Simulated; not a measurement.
**Question.** LiNbO3 in space group R-3c (No. 167; Li on 6a, Nb on 6b, O on 18e) is relaxed with DFT-r²SCAN with PAW potentials. What lattice parameters of the conventional cell result?

**Answer.** a = 5.184 Å, c = 13.688 Å.

**Question.** Give the free coordinates with the occupied sites.

**Answer.** In one choice of origin and axes:

| atom | site | symmetry | x | y | z |
|---|---|---|---|---|---|
| Li | 6a | 32 | 0.0000 | 0.0000 | 0.2500 |
| Nb | 6b | -3. | 0.0000 | 0.0000 | 0.0000 |
| O | 18e | .2 | 0.3785 | 0.3785 | 0.2500 |

**Question.** Is it a metal or does it have a gap at this level?

**Answer.** A gap of 2.97 eV, indirect.

The first step of the workflow began from a Materials Project structure, measured or hypothetical; the Crystallography Open Database files this formula in space group No. 167, but the cells were not matched. It is not the phase usual at ambient conditions (space group No. 161). Symmetry was held in the r²SCAN relaxation; its stability against distortions is not shown here. No spin polarisation was allowed. Spin–orbit coupling is left out wherever it is not named.

Potentials: the later of the program's two PAW sets.
